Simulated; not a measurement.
# Computed properties of TaSe2

TaSe2:
```yaml
crystal:
  lattice:
    - [3.47121, 0.00000, 0.00000]
    - [-1.73561, 3.00616, 0.00000]
    - [0.00000, 0.00000, 14.31188]
  atoms:
    - { symbol: Ta, position: [0.00000, 0.00000, 0.25000] }
    - { symbol: Ta, position: [0.00000, 0.00000, 0.75000] }
    - { symbol: Se, position: [0.33333, 0.66667, 0.13290] }
    - { symbol: Se, position: [0.66667, 0.33333, 0.63290] }
    - { symbol: Se, position: [0.33333, 0.66667, 0.36710] }
    - { symbol: Se, position: [0.66667, 0.33333, 0.86710] }
```

Space group P6_3/mmc (No. 194); conventional cell a = 3.4712 Å, b = 3.4712 Å, c = 14.3119 Å, α = 90.00°, β = 90.00°, γ = 120.00°.

Method: plane-wave PAW PBE. Geometry: relaxed at this level of theory. Other levels are named where they apply.

Cell and energy:

```json
{
  "volume_per_atom": "24.89 Å³",
  "density": "7.54 g/cm³",
  "Formation energy from the elements (no fitted shifts)": "-0.82 eV/atom"
}
```

Electronic structure:

```json
{
  "electronic_character": "metallic (no gap)",
  "Density of states at the Fermi level": "0.96 states/eV per atom (mean over ±0.08 eV)"
}
```

The workflow started from an entry of the Crystallography Open Database (COD), which files this formula under 5 space groups. Its standing as an ambient phase is unchecked. Symmetry was held in the PBE relaxation; its stability against distortions is not shown here. No spin polarisation was allowed. The volume moved by 15 % from the start of the relaxation. A crystal of weakly bound layers computed without a dispersion correction: the cell and the soft elastic constants depend strongly on that. The references are the lowest solids computed at this level, not always the standard phases. Scalar-relativistic: spin–orbit coupling is off unless named, which matters more the heavier the elements.

Potentials: the later of the program's two PAW sets.
